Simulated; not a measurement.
A run. Input:

Input:
```yaml
crystal:
  lattice:
    - [0.0, 2.3973321902, 2.3973321902]
    - [2.3973321902, 0.0, 2.3973321902]
    - [2.3973321902, 2.3973321902, 0.0]
  atoms:
    - { symbol: Na, position: [0.0, 0.0, 0.0] }
    - { symbol: H, position: [0.5, 0.5, 0.5] }
kpoints:
  mp_grid: { grid: [10, 10, 10] }
  band_path:
    path:
      - [[0.0, 0.0, 0.0], [0.5, 0.0, 0.5], [0.625, 0.25, 0.625]]  # Γ-X-U
      - [[0.375, 0.375, 0.75], [0.0, 0.0, 0.0], [0.5, 0.5, 0.5], [0.5, 0.25, 0.75], [0.5, 0.0, 0.5]]  # K-Γ-L-W-X
      - [VBM, CBM]
    npoints: 18
hamiltonian:
  xc: r2scan
  pseudopotentials: { kind: paw }
scf:
  n_extra_bands: 8
  convergence: { dr2_threshold: 0.0000000001 }
  occupations: { method: fixed }
checkpoint: { write: static.run }
output:
  forces: true
  stress: true
  eigenvalues: true
  cutoff_correction: 700 eV
  dos:
    e_range: [-15.0, 12.0]
    de: 0.05
    nscf_kmesh: { grid: [15, 15, 15] }
    projected: { site_lists: { cell: [H, Na] } }
```

Output (shortened):

```
Pseudopotential: Na, paw, valence charge 9
Pseudopotential: H, paw, valence charge 1
Functional definition: r2SCAN
Crystal: 2 atoms, lattice volume = 27.556 Å³
Basis set: ecut = 500 eV, 725 PW (Γ), exchange–correlation on 100×100×100 points (64 copies of the dense FFT grid, shifted against one another)
Bands: 13, of which v1, the nominal top of the filled ones, is band 5 counted from 1 (4 counted from 0)
Symmetry: 48 space group operations
Space group: Fm-3m (ITA 225), of the structure as read, at distance tolerance 3.0e-5 Å
k-points: 47 of 1000
SCF iter   1: F=—  HF=-1505.136657 eV  |F-HF|=—  |Δ(HF+E_count)|=         —  Δρ=7.75e-3  dr2=7.77e-3  dr2_τ=8.48e-4  ethr=1.77e-3  ⟨swp⟩=4.2  Hψ=2930  notcnv=0  defer=268
preconditioner: auto → none
SCF iter   2: F=—  HF=-1505.136044 eV  |F-HF|=—  |Δ(HF+E_count)|=   6.12e-4  Δρ=1.76e-3  dr2=6.33e-4  dr2_τ=1.84e-4  ethr=7.77e-5  ⟨swp⟩=2.0  Hψ=1303  notcnv=0  defer=269
SCF iter   3: F=—  HF=-1505.136254 eV  |F-HF|=—  |Δ(HF+E_count)|=   2.10e-4  Δρ=4.40e-4  dr2=2.21e-5  dr2_τ=5.58e-6  ethr=6.33e-6  ⟨swp⟩=2.9  Hψ=809  notcnv=0  defer=279
SCF iter   4: F=—  HF=-1505.136297 eV  |F-HF|=—  |Δ(HF+E_count)|=   4.28e-5  Δρ=1.36e-4  dr2=1.45e-6  dr2_τ=4.94e-7  ethr=2.21e-7  ⟨swp⟩=2.0  Hψ=800  notcnv=0  defer=237
SCF iter   5: F=—  HF=-1505.136304 eV  |F-HF|=—  |Δ(HF+E_count)|=   7.11e-6  Δρ=7.68e-6  dr2=8.18e-9  dr2_τ=6.68e-10  ethr=1.45e-8  ⟨swp⟩=2.0  Hψ=712  notcnv=0  defer=134
SCF iter   6: F=-1505.136304 eV  HF=-1505.136304 eV  |F-HF|=7.98e-11  |Δ(HF+E_count)|=   3.73e-9  Δρ=7.01e-7  dr2=8.81e-11  dr2_τ=4.85e-12  ethr=1.00e-12  ⟨swp⟩=7.9  Hψ=3467  notcnv=0
SCF 1 converged in 6 iterations: F = -1505.136304 eV  dr2 = 8.81e-11
NSCF: frozen V_eff on 16 k-points
NSCF: frozen V_eff on 16 k-points
NSCF: frozen V_eff on 16 k-points
NSCF: frozen V_eff on 14 k-points
NSCF: frozen V_eff on 3 k-points
NSCF: frozen V_eff on 6 k-points
NSCF: frozen V_eff on 6 k-points
NSCF: frozen V_eff on 6 k-points
NSCF: frozen V_eff on 6 k-points
NSCF: frozen V_eff on 129 k-points
NSCF: frozen V_eff on 120 k-points
SCF converged after 6 iterations
Free energy (F): -1505.136304 eV
Harris-Foulkes:  -1505.136304 eV  (|F-HF|=7.98e-11)
Internal energy: -1505.136304 eV  (E = F + TS)
E sigma→0 (E₀):  -1505.136304 eV
Estimated correction to a cutoff of 700 eV: -0.000665 eV
Fermi energy:    0.605261 eV
--- Per-component energies (eV) ---
  E_band       = -237.608337
  E_kinetic    = 134.464894
  E_local      = -1324.009447  (includes V_loc(G=0)·N_el)
  E_nonlocal   = 117.387994
  E_hartree    = 475.238481
  E_xc         = -46.016743
  E_vxc        = -67.851343  (∫ρ·V_xc dr)
  E_paw        = -268.168276  (= ΣΔE_a)
  E_vpaw       = -53.388838  (= ΣTr[D̂ρ^β])
  E_aug_tail   = -0.000435  (compensation charges beyond the density's cutoff)
  E_vtau       = 5.311756  (kinetic-family band-sum trace: ∫τ·v_τ [+ j·A + Jᵃ·Aᵃ] dr)
  E_ewald      = -594.006505
  E_core_change = -0.026267  (= ΣΔE_core)
  E_smearing   =  0.000000  (= −TS)
  E_closure    = 0.000000  (closes the sum)
  Σ components = -1505.136304   (vs F -1505.136304, Δ=0.00e0)
  [band-id]    e_kinetic+e_local+e_nonlocal+2·e_hartree+e_vxc+e_vpaw+e_augmentation_tail+e_vtau = -237.608456   (vs E_band -237.608337, Δ=-1.19e-4)
--- Forces (eV/Å), atoms counted from 1 ---
  atom   1  Na     0.00000000     0.00000000     0.00000000
  atom   2  H      0.00000000     0.00000000     0.00000000
  max |Σ_I F_I| component: 0.0 eV/Å
--- Stress (GPa, compression-positive) ---
        0.003399       0.000000       0.000000
        0.000000       0.003399       0.000000
        0.000000       0.000000       0.003399
  P = ⅓ Tr σ = 0.0034 GPa (0.034 kbar)
--- Band table (eV; the first three rows and the last of 47) ---
  k-point 0: bands = ["-51.7716", "-22.1459", "-22.1459", "-22.1459", "-3.0218", "12.2549", "17.3861", "17.3861", "17.3861", "18.1275", "18.1275", "18.1275", "19.2001"]
  k-point 1: bands = ["-51.7709", "-22.1553", "-22.1470", "-22.1470", "-2.8446", "11.5836", "15.1592", "16.6661", "16.6661", "18.9562", "18.9562", "19.1669", "21.7381"]
  k-point 2: bands = ["-51.7692", "-22.1798", "-22.1498", "-22.1498", "-2.3311", "9.7375", "13.6608", "15.8802", "15.8802", "19.5273", "19.5273", "20.3263", "22.2141"]
  k-point 46: bands = ["-51.7626", "-22.2129", "-22.1966", "-22.1806", "0.6053", "6.7756", "7.9578", "10.0956", "17.8353", "17.9189", "21.6116", "22.1504", "27.3664"]
```

Cost: about 9 core-seconds (a rough figure) on shared cores.

Symmetry was held in the r²SCAN relaxation; phonons on a q-mesh show no instability.

Potentials: the later of the program's two PAW sets.

The program is a plane-wave DFT code.
